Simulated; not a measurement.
An input:

Input:
```yaml
crystal:
  lattice:
    - [-4.8205552455, 4.8205552455, 2.4471128358]
    - [4.8205552455, -4.8205552455, 2.4471128358]
    - [4.8205552455, 4.8205552455, -2.4471128358]
  atoms:
    - { symbol: Si, position: [0.3328062779, 0.1671937221, 0.5] }
    - { symbol: Si, position: [0.6671937221, 0.8328062779, 0.5] }
    - { symbol: Si, position: [0.1671937221, 0.6671937221, 0.8343874441] }
    - { symbol: Si, position: [0.8328062779, 0.3328062779, 0.1656125559] }
    - { symbol: Si, position: [0.25, 0.25, 0.0] }
    - { symbol: Si, position: [0.75, 0.75, 0.0] }
    - { symbol: Mo, position: [0.4231338807, 0.7239346877, 0.1470685684] }
    - { symbol: Mo, position: [0.5768661193, 0.2760653123, 0.8529314316] }
    - { symbol: Mo, position: [0.7239346877, 0.5768661193, 0.3008008069] }
    - { symbol: Mo, position: [0.2760653123, 0.4231338807, 0.6991991931] }
    - { symbol: Mo, position: [0.0768661193, 0.2239346877, 0.3008008069] }
    - { symbol: Mo, position: [0.9231338807, 0.7760653123, 0.6991991931] }
    - { symbol: Mo, position: [0.7760653123, 0.0768661193, 0.8529314316] }
    - { symbol: Mo, position: [0.2239346877, 0.9231338807, 0.1470685684] }
    - { symbol: Mo, position: [0.75, 0.25, 0.5] }
    - { symbol: Mo, position: [0.25, 0.75, 0.5] }
kpoints:
  mp_grid: { grid: [9, 9, 9] }
hamiltonian:
  xc: r2scan
  pseudopotentials: { kind: paw }
scf:
  occupations: { method: gaussian, width: 0.05 }
relax:
  f_tol: 0.01
  max_steps: 60
  cell: { stress_tol: 0.015 }
output: { eigenvalues: true }
```

Question: How many symmetry operations and irreducible k-points will the run report?

Answer: 16 operations, 75 of 729 k-points.

Question: With a cutoff of 500 eV, how many plane waves at Γ?

Answer: 5777.

It took about 600 CPU-seconds (a rough figure) on shared server cores.

Space group I4/mcm. The workflow started from a Materials Project entry (that database holds measured and hypothetical structures alike); the Crystallography Open Database files this formula in space group No. 140, but the cells were not matched. Whether it is the stable phase at ambient conditions was not checked. Symmetry was held in the r²SCAN relaxation; whether a distortion lowers the energy is not shown. The run is not spin-polarised.

Potentials: the later of the program's two PAW sets.

The program is a plane-wave DFT code.
